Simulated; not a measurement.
**Settings compared: KGeCl**

Run with:

```bash
dft run input.yaml --threads 1 --pin off --max-ram 2560MiB --backend cpu --events-out ev --progress --plain --runs-dir out
```

input.yaml:

```yaml
crystal:
  lattice:
    - [4.825056, 0.0, 0.0]
    - [0.0, 4.825056, 0.0]
    - [0.0, 0.0, 8.606073]
  atoms:
    - { symbol: K, position: [0.25, 0.25, 0.618] }
    - { symbol: K, position: [0.75, 0.75, 0.382] }
    - { symbol: Ge, position: [0.25, 0.25, 0.217] }
    - { symbol: Ge, position: [0.75, 0.75, 0.783] }
    - { symbol: Cl, position: [0.75, 0.25, 0.0] }
    - { symbol: Cl, position: [0.25, 0.75, 0.0] }
  symmetry: { tolerance: 0.0003 }
kpoints:
  mp_grid: { grid: [4, 4, 2], shift: [0, 0, 0] }
magnetization:
  spin_polarized: false
scf:
  occupations: { method: fermi_dirac }
hamiltonian:
  pseudopotentials: { kind: paw }
  xc: pbe
basis:
  ecutwfc: 420
output:
  forces: true
  stress: true
  eigenvalues: true
```

Origin of the cell: a known structure type with other elements, at an estimated volume, so it need not be a known compound.

The smearing width isn't typed, so it takes its default of 0.1 eV.

Output of this run (shortened):

```
SCF iter   1: F=—  HF=-13824.232338 eV  Δρ=2.51e-3  dr2=3.46e-2
SCF iter   2: F=—  HF=-13824.224741 eV  Δρ=9.83e-4  dr2=6.01e-3
SCF iter   3: F=—  HF=-13824.224160 eV  Δρ=6.16e-4  dr2=7.78e-4
SCF iter   4: F=—  HF=-13824.223933 eV  Δρ=2.46e-4  dr2=1.28e-4
SCF iter   5: F=—  HF=-13824.223868 eV  Δρ=5.65e-5  dr2=9.32e-6
SCF iter   6: F=—  HF=-13824.223914 eV  Δρ=2.21e-5  dr2=1.41e-6
SCF iter   7: F=-13824.223914 eV  HF=-13824.223914 eV  Δρ=6.04e-6  dr2=9.52e-8
SCF 1 converged in 7 iterations: F = -13824.223914 eV  dr2 = 9.52e-8
SCF converged after 7 iterations
Free energy (F): -13824.223914 eV
Harris-Foulkes:  -13824.223914 eV  (|F-HF|=7.89e-8)
Internal energy: -13824.064696 eV  (E = F + TS)
E sigma→0 (E₀):  -13824.144305 eV
Entropy (-TS):   -0.159217 eV (-26.536 meV/atom)
Fermi energy:    4.361020 eV
--- Per-component energies (eV) ---
  E_band       = -692.682359
  E_kinetic    = 1039.956079
  E_local      = -7294.247420  (includes V_loc(G=0)·N_el)
  E_nonlocal   = 909.455505
  E_hartree    = 3001.282840
  E_xc         = -628.994692
  E_vxc        = -693.473767  (∫ρ·V_xc dr)
  E_paw        = -6910.602115  (= ΣΔE_a)
  E_vpaw       = -656.946712  (= ΣTr[D̂ρ^β])
  E_aug_tail   = 0.000802  (compensation charges beyond the density's cutoff)
  E_ewald      = -3940.915696
  E_smearing   = -0.159217  (= −TS)
  Σ components = -13824.223914   (vs F -13824.223914, Δ=0.00e0)
--- Forces (eV/Å), atoms counted from 1 ---
  atom   1  K      0.000000     0.000000     0.722115
  atom   2  K      0.000000     0.000000    -0.722115
  atom   3  Ge     0.000000     0.000000    -0.759437
  atom   4  Ge     0.000000     0.000000     0.759437
  atom   5  Cl     0.000000     0.000000    -0.000000
  atom   6  Cl     0.000000     0.000000     0.000000
  max |Σ_I F_I| component: 0.00e0 eV/Å
--- Stress (GPa, compression-positive) ---
       -0.249091       0.000000       0.000000
        0.000000      -0.249091       0.000000
        0.000000       0.000000      -3.070602
  P = ⅓ Tr σ = -1.1896 GPa (-11.896 kbar)
```

The same input was run again with these changes:

1. `scf.algorithm` default → density_mixing
2. `scf.mixing.algorithm` default → broyden; `scf.mixing.beta` default → 0.05; `scf.mixing.ndim` default → 2
3. `scf.lower_state_search` default → "off"
4. `scf.occupations` { method: fermi_dirac } → { method: fixed }; `scf.max_iter` default → 80

| run | end | SCF iterations | P (GPa) | max force component (eV/Å) | moment (μB) | ΔE(σ→0) (meV/atom) |
| --- | --- | --- | --- | --- | --- | --- |
| base | converged | 7 | -1.19 | 0.759 | – | 0 |
| 1 | converged | 7 | -1.19 | 0.759 | – | 0.00 |
| 2 | converged | 23 | -1.19 | 0.760 | – | 0.00 |
| 3 | converged | 7 | -1.19 | 0.759 | – | 0.00 |
| 4 | converged | 8 | -1.32 | 0.718 | – | 2.94 |

Energies are compared only where functional, datasets, charge and starting cell are the same.

Not properties of the system: run 4 (fixed occupations whatever the gap).

Caveats of the base run: no spin, though holes on the anions or broken bonds may carry moments; the k mesh is coarse if the cell is a metal.

The base run ran for 4.8 s on 1 thread of Intel(R) Xeon(R) Platinum 8488C (Sapphire Rapids), on a shared host, peak memory 0.52 GiB, from the program's own first density.
